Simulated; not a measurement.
An unnamed-code run. Input:

Unnamed-code input:
```yaml
crystal:
  lattice:
    - [3.2182981506, 0.0, 0.0]
    - [-1.6091490753, 2.7871279554, 0.0]
    - [0.0, 0.0, 5.2431344612]
  atoms:
    - { symbol: Ga, position: [0.6666666667, 0.3333333333, 0.4991275776] }
    - { symbol: Ga, position: [0.3333333333, 0.6666666667, 0.9991275776] }
    - { symbol: N, position: [0.6666666667, 0.3333333333, 0.8758724224] }
    - { symbol: N, position: [0.3333333333, 0.6666666667, 0.3758724224] }
kpoints:
  mp_grid: { grid: [10, 10, 5] }
  band_path:
    path:
      - [[0.0, 0.0, 0.0], [0.5, 0.0, 0.0], [0.3333333333, 0.3333333333, 0.0], [0.0, 0.0, 0.0], [0.0, 0.0, 0.5], [0.5, 0.0, 0.5], [0.3333333333, 0.3333333333, 0.5], [0.0, 0.0, 0.5]]  # Γ-M-K-Γ-A-L-H-A
      - [[0.5, 0.0, 0.5], [0.5, 0.0, 0.0]]  # L-M
      - [[0.3333333333, 0.3333333333, 0.5], [0.3333333333, 0.3333333333, 0.0]]  # H-K
      - [VBM, CBM]
    npoints: 12
basis: { xc_grid: 2 }
hamiltonian:
  xc: pbe
  pseudopotentials: { kind: paw }
scf:
  n_extra_bands: 8
  convergence: { dr2_threshold: 0.0000000001 }
  occupations: { method: fixed }
checkpoint: { write: static.run }
output:
  forces: true
  stress: true
  eigenvalues: true
  cutoff_correction: 700 eV
  dos:
    e_range: [-15.0, 12.0]
    de: 0.05
    nscf_kmesh: { grid: [15, 15, 8] }
    projected: { site_lists: { cell: [Ga, N] } }
```

Output (shortened):

```
Pseudopotentials: kind: paw
Pseudopotential: Ga, paw, valence charge 13
Pseudopotential: N, paw, valence charge 5
Functional definition: PBE
Crystal: 4 atoms, lattice volume = 47.030 Å³
Basis set: ecut = 420 eV, 941 PW (Γ), exchange–correlation on 48×48×72 points (8 copies of the dense FFT grid, shifted against one another)
Bands: 26, of which v1, the nominal top of the filled ones, is band 18 counted from 1 (17 counted from 0)
Symmetry: 12 space group operations
Space group: P63mc (ITA 186), of the structure as read, at distance tolerance 3.6e-5 Å
k-points: 42 of 500 (time reversal used)
Initial wavefunctions: pseudopotential atomic-orbital guess
Eigensolver: davidson
Functional: x = pbe(κ = 0.804, μ = 0.2195149727645171), c = pbe(β = 0.06672455060314922)
SCF iter   1: F=—  HF=-8335.836640 eV  |F-HF|=—  |Δ(HF+E_count)|=         —  Δρ=8.79e-4  dr2=2.49e-4  ethr=1.77e-3  ⟨swp⟩=4.2  Hψ=3719  notcnv=0  defer=194
all-band conjugate gradients solve this SCF's bands
preconditioner: auto → Resta (q_TF=auto, 2.609 Å⁻¹)
SCF iter   2: F=—  HF=-8335.837198 eV  |F-HF|=—  |Δ(HF+E_count)|=   5.58e-4  Δρ=3.89e-4  dr2=2.81e-5  ethr=6.93e-7  ⟨swp⟩=2.0  Hψ=2269  notcnv=0  defer=252
SCF iter   3: F=—  HF=-8335.837316 eV  |F-HF|=—  |Δ(HF+E_count)|=   1.19e-4  Δρ=1.90e-4  dr2=7.83e-6  ethr=7.81e-8  ⟨swp⟩=2.0  Hψ=1644  notcnv=0  defer=161
SCF iter   4: F=—  HF=-8335.837349 eV  |F-HF|=—  |Δ(HF+E_count)|=   3.29e-5  Δρ=5.56e-5  dr2=1.09e-6  ethr=2.18e-8  ⟨swp⟩=2.0  Hψ=1707  notcnv=0  defer=120
SCF iter   5: F=—  HF=-8335.837351 eV  |F-HF|=—  |Δ(HF+E_count)|=   2.13e-6  Δρ=2.04e-5  dr2=1.01e-7  ethr=3.04e-9  ⟨swp⟩=2.0  Hψ=1726  notcnv=0  defer=120
SCF iter   6: F=—  HF=-8335.837352 eV  |F-HF|=—  |Δ(HF+E_count)|=   2.71e-7  Δρ=3.66e-6  dr2=5.31e-9  ethr=2.81e-10  ⟨swp⟩=2.6  Hψ=1726  notcnv=0  defer=120
SCF iter   7: F=—  HF=-8335.837352 eV  |F-HF|=—  |Δ(HF+E_count)|=   5.09e-9  Δρ=1.51e-6  dr2=8.03e-10  ethr=1.48e-11  ⟨swp⟩=2.2  Hψ=1594  notcnv=0  defer=120
SCF iter   8: F=-8335.837352 eV  HF=-8335.837352 eV  |F-HF|=1.09e-11  |Δ(HF+E_count)|=  1.71e-10  Δρ=1.72e-7  dr2=1.17e-11  ethr=1.00e-12  ⟨swp⟩=7.8  Hψ=5656  notcnv=0
SCF 1 converged in 8 iterations: F = -8335.837352 eV  dr2 = 1.17e-11
NSCF: frozen V_eff on 28 k-points
NSCF: frozen V_eff on 28 k-points
NSCF: frozen V_eff on 22 k-points
NSCF: frozen V_eff on 3 k-points
NSCF: frozen V_eff on 3 k-points
NSCF: frozen V_eff on 3 k-points
NSCF: frozen V_eff on 3 k-points
NSCF: frozen V_eff on 3 k-points
NSCF: frozen V_eff on 3 k-points
NSCF: frozen V_eff on 124 k-points
NSCF: frozen V_eff on 135 k-points
SCF converged after 8 iterations
Free energy (F): -8335.837352 eV
Harris-Foulkes:  -8335.837352 eV  (|F-HF|=1.09e-11)
Internal energy: -8335.837352 eV  (E = F + TS)
E sigma→0 (E₀):  -8335.837352 eV
Estimated correction to a cutoff of 700 eV: -0.015165 eV
Fermi energy:    9.261719 eV
--- Per-component energies (eV) ---
  E_band       = -24.070912
  E_kinetic    = 492.188699
  E_local      = -3949.588557  (includes V_loc(G=0)·N_el)
  E_nonlocal   = 948.672534
  E_hartree    = 1813.627566
  E_xc         = -256.804979
  E_vxc        = -267.228032  (∫ρ·V_xc dr)
  E_paw        = -4240.955259  (= ΣΔE_a)
  E_vpaw       = -875.370719  (= ΣTr[D̂ρ^β])
  E_aug_tail   = 0.000157  (compensation charges beyond the density's cutoff)
  E_ewald      = -3142.977512
  E_smearing   =  0.000000  (= −TS)
  E_closure    =  0.000000  (closes the sum)
  Σ components = -8335.837352   (vs F -8335.837352, Δ=0.00e0)
  [band-id]    e_kinetic+e_local+e_nonlocal+2·e_hartree+e_vxc+e_vpaw+e_augmentation_tail = -24.070786   (vs E_band -24.070912, Δ=1.26e-4)
--- Forces (eV/Å), atoms counted from 1 ---
  atom   1  Ga     0.00000000     0.00000000     0.00125093
  atom   2  Ga     0.00000000     0.00000000     0.00125093
  atom   3  N      0.00000000     0.00000000    -0.00125029
  atom   4  N      0.00000000     0.00000000    -0.00125029
  max |Σ_I F_I| component: 1.28e-6 eV/Å
--- Stress (GPa, compression-positive) ---
        0.016695       0.000000       0.000000
        0.000000       0.016695       0.000000
        0.000000       0.000000       0.002093
  P = ⅓ Tr σ = 0.0118 GPa (0.118 kbar)
  The stress holds the Pulay correction. Without it, at fixed plane waves, as pw.x and ABINIT print it: P = -0.4865 GPa
  The stress includes an estimate of the error left by incomplete SCF convergence (largest component -0.0001 GPa).
--- Band table (eV; the first three rows and the last of 42) ---
  k-point 0: bands = ["-6.4719", "-5.6702", "-4.2024", "-4.1884", "-4.1884", "-4.1331", "-4.1331", "-3.9600", "-3.9600", "-3.8706", "-3.8706", "-2.6162", "2.4013", "8.2662", "8.2662", "9.2258", "9.2617", "9.2617", "10.9725", "13.3294", "18.2826", "18.9983", "18.9983", "19.7916", "20.7511", "20.7511"]
  k-point 1: bands = ["-6.3650", "-5.7060", "-4.1864", "-4.1864", "-4.1652", "-4.1414", "-4.1414", "-3.9484", "-3.9484", "-3.8764", "-3.8764", "-2.9729", "3.0625", "8.1341", "8.3570", "8.3570", "9.1627", "9.1627", "11.8869", "13.4038", "18.0184", "18.9519", "19.0504", "19.0504", "20.4215", "20.4215"]
  k-point 2: bands = ["-6.1028", "-5.8436", "-4.1775", "-4.1775", "-4.1602", "-4.1602", "-4.0016", "-3.9215", "-3.9215", "-3.8942", "-3.8942", "-3.5919", "4.5801", "6.3807", "8.5987", "8.5987", "8.9069", "8.9069", "12.9920", "13.4597", "17.5870", "17.8262", "19.2893", "19.2893", "19.7904", "19.7904"]
  k-point 41: bands = ["-5.5358", "-5.5224", "-4.1026", "-4.0813", "-4.0697", "-4.0282", "-3.9489", "-3.9462", "-3.9140", "-3.9061", "-2.2893", "-2.1752", "3.2276", "3.3467", "5.0469", "5.7484", "7.5454", "7.8330", "15.3696", "15.4230", "16.4347", "16.9845", "17.9885", "18.1715", "22.0672", "22.6746"]
  band table: 26 of 26 bands, residual norms ≤ 1.0e-3 eV
```

Cost: very roughly 25 core-seconds on shared cores.

Space group P6_3mc (wurtzite). Symmetry was held in the PBE relaxation. Scalar-relativistic: spin–orbit coupling is off unless named, which matters more the heavier the elements.

Potentials: the later of the program's two PAW sets.

The unnamed code is a plane-wave DFT program.
